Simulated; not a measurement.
Data:

ZrSiS:
```
CELL_PARAMETERS angstrom
      3.55310     0.00000     0.00000
      0.00000     3.55310     0.00000
      0.00000     0.00000     8.14013
ATOMIC_POSITIONS crystal
  Zr 0.00000 0.50000 0.73082
  Zr 0.50000 0.00000 0.26918
  Si 0.00000 0.00000 0.00000
  Si 0.50000 0.50000 0.00000
  S  0.50000 0.00000 0.62191
  S  0.00000 0.50000 0.37809
```

This is the PBE-relaxed structure.

All from PBE (plane waves, PAW), unless another level is named. Give the electronic character.

metallic (no gap).

What about the formation energy from the elements (no fitted shifts)?

-1.23 eV/atom.

What about the density of states at the Fermi level?

0.05 states/eV per atom (mean over ±0.08 eV).

Space group P4/nmm. The first step of the workflow began from a Materials Project structure, measured or hypothetical; the Crystallography Open Database files this formula in space group No. 129, but the cells were not matched. Its standing as an ambient phase is unchecked. The PBE relaxation kept the symmetry of its start; its stability against distortions is not shown here. The run is not spin-polarised. The references are the lowest solids computed at this level, not always the standard phases. Scalar-relativistic: spin–orbit coupling is off unless named, which matters more the heavier the elements.

Potentials: the earlier of the program's two PAW sets.
